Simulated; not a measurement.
TePb (rock salt, space group No. 225) at seven volumes, PBEsol (plane waves, PAW), scaled uniformly. One row is withheld.

| V (Å³/atom) | P (GPa) | gap on the k-mesh (eV) |
|---|---|---|
| 30.430 | 5.25 | 0.42 |
| 31.433 | 3.20 | 0.51 |
| 32.436 | ? | ? |
| 33.439 | 0.00 | 0.65 |
| 34.443 | -1.24 | 0.71 |
| 35.446 | -2.29 | 0.77 |
| 36.449 | -3.18 | 0.82 |

Question: Fit the shown pressures and predict the withheld one.

Answer: Third-order Birch–Murnaghan: P = (3/2)B₀(x^(7/2) − x^(5/2))[1 + (3/4)(B′ − 4)(x − 1)] with x = (V₀/V)^(2/3). Least squares on the six rows gives V₀ = 33.440 Å³/atom, B₀ = 44.88 GPa, B′ = 4.55. At V = 32.436, x = 1.0205 and P = 1.47 GPa. The run itself gave 1.47 GPa.

Question: Do the same for the gap.

Answer: A parabola in y = ln(V/V₀) gives E_g = 0.65 + (2.2)y + (-3)y² eV; at y = -0.0305 that is 0.58 eV. The run gave 0.58 eV.

Space group Fm-3m (rock salt). The cell was relaxed with PBEsol under the symmetry of its start. Spin–orbit coupling is left out wherever it is not named.

Potentials: the earlier of the program's two PAW sets. The files were generated under PBE; for other functionals the program regenerates the frozen cores, and for LDA and PBEsol the local potential too.
